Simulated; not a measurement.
# SiGe: computed property card

SiGe:
```
CELL_PARAMETERS angstrom
      3.90074     0.00000     0.00000
     -1.95037     3.37814     0.00000
      0.00000     0.00000     6.44222
ATOMIC_POSITIONS crystal
  Si 0.66667 0.33333 0.87456
  Si 0.33333 0.66667 0.37456
  Ge 0.66667 0.33333 0.50044
  Ge 0.33333 0.66667 0.00044
```

Space group P6_3mc (No. 186), wurtzite; conventional cell a = b = 3.901 Å, c = 6.442 Å, α = β = 90.00°, γ = 120.00°.

Method: plane-wave PAW PBEsol. Structure relaxed to zero pressure with the same functional. Other levels are named where they apply.

**Cell and energy**

- Volume per atom = 21.22 Å³
- Density = 3.94 g/cm³
- Formation energy from the elements (no fitted shifts) = 0.029 eV/atom

**Electronic structure**

- Band gap = 0.35 eV (indirect)
- Valence-band maximum = at Γ
- Conduction-band minimum = at M (3 equivalent valleys)
- Smallest direct gap on the standard path = 0.40 eV
- Electron effective mass = 0.11, 1.2, 1.2 mₑ (principal values)
- Electron effective mass with spin–orbit coupling = 0.11, 1.2, 1.2 mₑ (principal values)
- Weight of the conduction-edge state by species (Voronoi cells) = Si 54 %, Ge 46 %
- Hole effective mass, band 1 of 2 at the edge = 0.53 along x, 0.51 along z (mₑ)
- Hole effective mass, band 2 of 2 at the edge = 0.072 along x, 0.51 along z (mₑ)
- Hole effective mass with spin–orbit coupling = 0.12, 0.12, 0.51 mₑ (principal values)
- Weight of the valence-edge state by species (Voronoi cells) = Ge 51 %, Si 49 %
- HSE06 gap on the PBEsol cell = 0.97 eV
- Gap with spin–orbit coupling = 0.28 eV

**Mechanics**

Bulk modulus (Birch–Murnaghan fit): 81.0 GPa
Pressure derivative B′: 4.5
Elastic constants (relaxed ions, GPa): C11 = 167, C12 = 45.3, C13 = 28.9, C33 = 191, C44 = 44.9
Mechanical stability: stable (all eigenvalues of C positive)
Hill bulk and shear moduli: 81.2 and 57.0 GPa
Young's modulus: 138 GPa
Poisson's ratio: 0.22
Debye temperature from the elastic constants: 452 K

**Dielectric response**

* **Electronic dielectric constant ε∞ (DFPT)**: 14.1 (xx = yy), 15.3 (zz)
* **Born charges (a third of the trace)**: Si +0.15, Ge -0.15 e

**Phonons**

Highest zone-centre frequency (without LO–TO term): 12.11 THz
Zone-centre stability: no imaginary mode at Γ

The first step of the workflow began from a Materials Project structure, measured or hypothetical; the Crystallography Open Database copy checked does not list it. Its standing as an ambient phase is unchecked. Symmetry was held in the PBEsol relaxation. The references are the lowest solids computed at this level, not always the standard phases. Scalar-relativistic: spin–orbit coupling is off unless named, which matters more the heavier the elements.

Potentials: the earlier of the program's two PAW sets. The files were generated under PBE; for other functionals the program regenerates the frozen cores, and for LDA and PBEsol the local potential too.
